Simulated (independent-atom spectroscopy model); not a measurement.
**X-ray reflectivity of CaF₂ / GaN**

Calculated: specular X-ray reflectivity by Parratt recursion with Névot-Croce roughness and Henke factors; no beam divergence or background; θ is the grazing angle of incidence, not 2θ. Photon energy 8047.8 eV; layers from the top.

```tsv
layer	density (g/cm³)	thickness (nm)	roughness of its top (nm)
CaF₂	2.84	16.3	0.69
GaN	6.15	substrate	0.32
```

```tsv
θ (°)	log₁₀ R
0.1	-0.01
0.15	-0.02
0.2	-0.04
0.25	-0.09
0.3	-0.33
0.35	-0.56
0.4	-1.23
0.45	-2.37
0.5	-2.56
0.55	-2.08
0.6	-2.15
0.65	-2.57
0.7	-3.72
0.75	-3.45
0.8	-2.93
0.85	-2.92
0.9	-3.24
0.95	-4.08
1	-4.30
1.05	-3.62
1.1	-3.51
1.15	-3.72
1.2	-4.29
1.25	-4.93
1.3	-4.25
1.35	-4.04
1.4	-4.14
1.45	-4.52
1.5	-5.12
1.55	-4.83
1.6	-4.54
1.65	-4.54
1.7	-4.78
1.75	-5.21
1.8	-5.27
1.85	-5.01
1.9	-4.94
1.95	-5.08
2	-5.37
2.05	-5.55
2.1	-5.43
2.15	-5.34
2.2	-5.40
2.25	-5.58
2.3	-5.77
2.35	-5.77
2.4	-5.71
2.45	-5.72
2.5	-5.84
2.55	-5.99
```

The reflectivity stays below one half from 0.3° on. Away from its ends the grid shows 8 minima deeper than 0.02 in log₁₀ R, and log₁₀ R is -6.0 at 2.55°.
